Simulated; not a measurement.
Alloying Ta$_{2}$C with Si

These are results of an electronic-structure code, DFT r2SCAN, scalar-relativistic, plane waves, PAW, not measurements. Settings: 500 eV cutoff, 8×6×6 k-mesh, Gaussian smearing of 0.10 eV, no spin polarisation.

Reference structure (relaxed):

```xyz
9
Lattice="0.0000 0.0000 -4.9377 -4.6671 -2.6945 0.0000 0.0000 5.3890 0.0000" Properties=species:S:1:pos:R:3 pbc="T T T"
Ta   -3.1114    1.7963   -3.6835
Ta    0.0000    1.7963   -3.6835
Ta   -1.5557    4.4909   -3.6835
Ta   -1.5557    0.8982   -1.2542
Ta   -3.1114    3.5927   -1.2542
Ta   -4.6671    0.8982   -1.2542
C     0.0000    0.0000    0.0000
C    -1.5557    2.6945    0.0000
C    -3.1114    0.0000    0.0000
```

Si takes some of the 3 C sites (atoms counted from 1 in the order above); cell and atoms are relaxed within the symmetry of each ordered start. The mixing energy is per mixed site over the two end members in this structure and cell, which needn't be the stable phases, so a gain doesn't show that the mixture is stable. These are small ordered cells, not random alloys.

Spin–orbit coupling is left out, which can shift energies with elements as heavy as these.

| x(Si) | sites with Si | ΔH_mix (meV/site) | V (Å³/atom) | excess V (%) | space group |
| --- | --- | --- | --- | --- | --- |
| 0.000 | none | 0.0 | 13.80 | 0.00 | P-3m1 (164) |
| 0.333 | 7 | ? | ? | ? | ? |
| 0.667 | 7 8 | ? | ? | ? | ? |
| 1.000 | all | 0.0 | 17.53 | 0.00 | P-3m1 (164) |

(1) Fill in the row with Si on sites 7 8.

(2) Fill in the row with Si on sites 7.

Answers

(1) ΔH_mix 492.9 meV/site; V 16.50 Å³/atom; excess V 1.32 %; space group P-31m (162).

(2) ΔH_mix 473.3 meV/site; V 15.16 Å³/atom; excess V 0.80 %; space group P-31m (162).

Cost: 4 runs of about 10 core-minutes in all, on Oxide Virtual Turin-like Processor (Zen 5) (shared hosts).